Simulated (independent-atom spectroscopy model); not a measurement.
# X-ray reflectivity of Si / SiC

Simulated: specular X-ray reflectivity by Parratt recursion with Névot-Croce roughness and Henke factors; no beam divergence or background; θ is the grazing angle of incidence, not 2θ. Photon energy 8047.8 eV; layers from the top.

```tsv
layer	density (g/cm³)	thickness (nm)	roughness of its top (nm)
Si	2.28	1.77	0.15
SiC	3.21	substrate	0.12
```

```
θ (°)  log₁₀ R
  0.1    -0.01
 0.15    -0.01
  0.2    -0.02
 0.25    -0.05
  0.3    -0.96
 0.35    -1.44
  0.4    -1.79
 0.45    -2.08
  0.5    -2.33
 0.55    -2.56
  0.6    -2.76
 0.65    -2.96
  0.7    -3.14
 0.75    -3.32
  0.8    -3.48
 0.85    -3.65
  0.9    -3.81
 0.95    -3.97
    1    -4.12
 1.05    -4.26
  1.1    -4.39
 1.15    -4.51
  1.2    -4.62
 1.25    -4.70
  1.3    -4.77
 1.35    -4.81
  1.4    -4.84
 1.45    -4.86
  1.5    -4.87
 1.55    -4.88
  1.6    -4.88
 1.65    -4.88
  1.7    -4.89
 1.75    -4.89
  1.8    -4.90
 1.85    -4.91
  1.9    -4.92
 1.95    -4.93
    2    -4.95
 2.05    -4.97
  2.1    -4.99
 2.15    -5.01
  2.2    -5.03
 2.25    -5.06
  2.3    -5.09
 2.35    -5.12
  2.4    -5.16
 2.45    -5.19
  2.5    -5.23
 2.55    -5.27
```

The reflectivity stays below one half from 0.3° on. Away from its ends the grid shows no minima deeper than 0.02 in log₁₀ R, and log₁₀ R is -5.3 at 2.55°.
